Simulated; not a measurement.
Input file of a DFT run on RaTe with the program:

```yaml
crystal:
  lattice:
    - [0.0, 3.5851825972, 3.5851825972]
    - [3.5851825972, 0.0, 3.5851825972]
    - [3.5851825972, 3.5851825972, 0.0]
  atoms:
    - { symbol: Ra, position: [0.5, 0.5, 0.5] }
    - { symbol: Te, position: [0.0, 0.0, 0.0] }
basis:
  ecutwfc: 600
  ecutrho_ratio: 5
kpoints:
  mp_grid: { grid: [6, 6, 6] }
hamiltonian:
  xc: pbe
scf:
  occupations: { method: gaussian, width: 0.05 }
output:
  forces: true
  stress: true
  eigenvalues: true
```

Launched as:
```sh
dft run input.yaml --threads 2 --pin off --max-ram 3072MiB --backend cpu --events-out ev --progress --plain --runs-dir out
```

This is a trial structure made by placing the elements on a prototype's sites, so it needn't be the stable form.

Task: What will the run give?

Result: Pressure 1.2 GPa, gap on the mesh 1.83 eV (PBE, scalar-relativistic).

The output:

```
Pseudopotentials: kind: paw
Pseudopotential: Ra, paw, valence charge 20, recommended cutoff 540 eV (normal), Ra.paw
Pseudopotential: Te, paw, valence charge 16, recommended cutoff 420 eV (normal), Te.paw
Crystal: 2 atoms, lattice volume = 92.165 Å³
Basis set: ecut = 600 eV, 3119 PW (Γ), exchange–correlation on 96×96×96 points (8 copies of the dense FFT grid, shifted against one another)
Bands: 22, of which v1, the nominal top of the filled ones, is band 18 counted from 1 (17 counted from 0)
Symmetry: 48 space group operations
Space group: Fm-3m (ITA 225), of the structure as read, at distance tolerance 4.5e-5 Å
k-points: 16 of 216
Initial density: superposition of atomic densities (chi_scale 0.1, normalization cell, long waves kept (reshape's long-wave potential 0.00 eV rms))
Initial wavefunctions: pseudopotential atomic-orbital guess
Functional: x = pbe(κ = 0.804, μ = 0.21951), c = pbe(β = 0.06672)
```

```
SCF iter   1: F=—  HF=-22342.766252 eV  |F-HF|=—  |Δ(HF+E_count)|=         —  Δρ=4.02e-2  dr2=3.13e0
SCF iter   2: F=—  HF=-22341.586403 eV  |F-HF|=—  |Δ(HF+E_count)|=    1.18e0  Δρ=1.24e-2  dr2=2.93e-1
SCF iter   3: F=—  HF=-22341.517666 eV  |F-HF|=—  |Δ(HF+E_count)|=   6.87e-2  Δρ=5.90e-3  dr2=3.48e-2
SCF iter   4: F=—  HF=-22341.521137 eV  |F-HF|=—  |Δ(HF+E_count)|=   3.47e-3  Δρ=8.87e-4  dr2=8.06e-4
SCF iter   5: F=—  HF=-22341.521661 eV  |F-HF|=—  |Δ(HF+E_count)|=   5.23e-4  Δρ=2.03e-4  dr2=2.01e-5
SCF iter   6: F=—  HF=-22341.521729 eV  |F-HF|=—  |Δ(HF+E_count)|=   6.78e-5  Δρ=1.69e-5  dr2=2.50e-7
SCF iter   7: F=-22341.521729 eV  HF=-22341.521729 eV  |F-HF|=2.78e-9  |Δ(HF+E_count)|=   8.20e-8  Δρ=3.62e-6  dr2=6.55e-9
```

```
SCF 1 converged in 7 iterations: F = -22341.521729 eV  dr2 = 6.55e-9
SCF converged after 7 iterations
Free energy (F): -22341.521729 eV
E sigma→0 (E₀):  -22341.521729 eV
Fermi energy:    8.196709 eV
--- Per-component energies (eV) ---
  E_band       = -857.098764
  E_kinetic    = 506.420540
  E_local      = -4540.643108  (includes V_loc(G=0)·N_el)
  E_nonlocal   = 175.515977
  E_hartree    = 2052.404981
  E_xc         = -723.523970
  E_vxc        = -300.053486  (∫ρ·V_xc dr)
  E_paw        = -16091.376417  (= ΣΔE_a)
  E_vpaw       = -803.146996  (= ΣTr[D̂ρ^β])
  E_aug_tail   = 0.000250  (compensation charges beyond the density's cutoff)
  E_ewald      = -3720.319982
  E_smearing   =  0.000000  (= −TS)
--- Forces (eV/Å), atoms counted from 1 ---
  atom   1  Ra     0.00000000     0.00000000     0.00000000
  atom   2  Te     0.00000000     0.00000000     0.00000000
--- Stress (GPa, compression-positive) ---
        1.174061       0.000000       0.000000
        0.000000       1.174061       0.000000
        0.000000       0.000000       1.174061
  P = ⅓ Tr σ = 1.1741 GPa (11.741 kbar)
```

Run time: 3.3 s on 2 threads of Arm Neoverse N1, with other jobs on the host, peak memory 0.55 GiB.

Absolute energies hang on the potentials; compare differences alone.

Kohn–Sham gaps of semilocal functionals lie under measured ones, often by a third or more. Scalar-relativistic only: spin–orbit splittings of the heavy atoms' levels are missing.
